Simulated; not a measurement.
A plane-wave DFT run (scalar-relativistic PAW potentials unless the input names others): input and command.

```yaml
crystal:
  lattice:
    - [5.130887228, 0.0, 0.0]
    - [-2.565443614, 4.4434786834, 0.0]
    - [0.0, 0.0, 5.1384572661]
  atoms:
    - { symbol: Mg, position: [0.3533719139, 0.0, 0.5] }
    - { symbol: Mg, position: [0.6466280861, 0.6466280861, 0.5] }
    - { symbol: Mg, position: [0.0, 0.3533719139, 0.5] }
    - { symbol: Mg, position: [0.3333333333, 0.6666666667, 0.0] }
    - { symbol: Mg, position: [0.6666666667, 0.3333333333, 0.0] }
    - { symbol: Pd, position: [0.0, 0.0, 0.0] }
basis:
  ecutwfc: 420
kpoints:
  mp_grid: { grid: [14, 14, 12] }
hamiltonian:
  xc: pbesol
scf:
  occupations: { method: gaussian, width: 0.1 }
output:
  forces: true
  eigenvalues: true
  stress: true
```

```bash
dft run input.yaml --threads 1 --pin off --max-ram 1331MiB --backend cpu --events-out ev --progress --plain --runs-dir out
```

Abridged log:
```
Basis set: ecut = 420 eV, 2315 PW (Γ), exchange–correlation on 72×72×72 points (8 copies of the dense FFT grid, shifted against one another)
Bands: 41, of which v1, the nominal top of the filled ones, is band 34 counted from 1 (33 counted from 0)
Symmetry: 12 space group operations
k-points: 168 of 2352 (time reversal used)
SCF iter   1: F=—  HF=-16467.766110 eV  |F-HF|=—  |Δ(HF+E_count)|=         —  Δρ=4.32e-3  dr2=2.02e-2  ethr=1.77e-3  ⟨swp⟩=7.9  Hψ=28023  notcnv=0  defer=20
SCF iter   2: F=—  HF=-16467.760630 eV  |F-HF|=—  |Δ(HF+E_count)|=   5.48e-3  Δρ=1.47e-3  dr2=3.48e-3  ethr=2.97e-5  ⟨swp⟩=3.0  Hψ=14573  notcnv=0  defer=26
SCF iter   3: F=—  HF=-16467.759702 eV  |F-HF|=—  |Δ(HF+E_count)|=   9.29e-4  Δρ=5.00e-4  dr2=8.71e-4  ethr=5.11e-6  ⟨swp⟩=2.9  Hψ=11337  notcnv=0  defer=26
SCF iter   4: F=—  HF=-16467.759465 eV  |F-HF|=—  |Δ(HF+E_count)|=   2.36e-4  Δρ=1.27e-4  dr2=3.84e-5  ethr=1.28e-6  ⟨swp⟩=2.0  Hψ=8178  notcnv=0  defer=26
SCF iter   5: F=—  HF=-16467.759470 eV  |F-HF|=—  |Δ(HF+E_count)|=   4.91e-6  Δρ=3.29e-5  dr2=8.56e-7  ethr=5.65e-8  ⟨swp⟩=2.0  Hψ=7990  notcnv=0  defer=26
SCF iter   6: F=—  HF=-16467.759470 eV  |F-HF|=—  |Δ(HF+E_count)|=   2.88e-9  Δρ=9.42e-6  dr2=1.19e-7  ethr=1.47e-10  ⟨swp⟩=9.2  Hψ=33035  notcnv=0
SCF iter   7: F=-16467.759470 eV  HF=-16467.759470 eV  |F-HF|=2.70e-9  |Δ(HF+E_count)|=   2.47e-8  Δρ=2.25e-6  dr2=5.69e-9  ethr=1.47e-10  ⟨swp⟩=4.0  Hψ=23173  notcnv=0
SCF 1 converged in 7 iterations: F = -16467.759470 eV  dr2 = 5.69e-9
SCF converged after 7 iterations
Free energy (F): -16467.759470 eV
Harris-Foulkes:  -16467.759470 eV  (|F-HF|=2.70e-9)
Internal energy: -16467.747457 eV  (E = F + TS)
E sigma→0 (E₀):  -16467.753464 eV
Entropy (-TS):   -0.012013 eV (-2.002 meV/atom)
Fermi energy:    8.041592 eV
--- Forces (eV/Å), atoms counted from 1 ---
  atom   1  Mg    -1.03460934     0.00000000     0.00000000
  atom   2  Mg     0.51730467     0.89599797     0.00000000
  atom   3  Mg     0.51730467    -0.89599797     0.00000000
  atom   4  Mg     0.00000000     0.00000000     0.00000000
  atom   5  Mg     0.00000000     0.00000000     0.00000000
  atom   6  Pd     0.00000000     0.00000000     0.00000000
--- Stress (GPa, compression-positive) ---
        1.775731       0.000000       0.000000
        0.000000       1.775731       0.000000
        0.000000       0.000000      -3.906975
  P = ⅓ Tr σ = -0.1185 GPa (-1.185 kbar)
```

Apart from outputs and empty bands, the input differs from a reference run on usual settings in kpoints.mp_grid.grid: [9, 9, 8] → [14, 14, 12]. The reference, at the same geometry (not necessarily relaxed), gave pressure -0.11 GPa, largest force 1.029 eV/Å, no gap on the mesh. This run converged in 7 SCF iterations (reference: 7) with an energy at zero smearing 1.34 meV/atom below the reference's, pressure -0.12 GPa, largest force 1.035 eV/Å, no gap on the mesh.

Timing: of two timed runs behind this (inputs of 6 atoms), the shorter needed 44 s of wall time and the longer 1.8 min, on one thread (processor not recorded). For example: PBEsol single point, 44 s. The program was a development build.
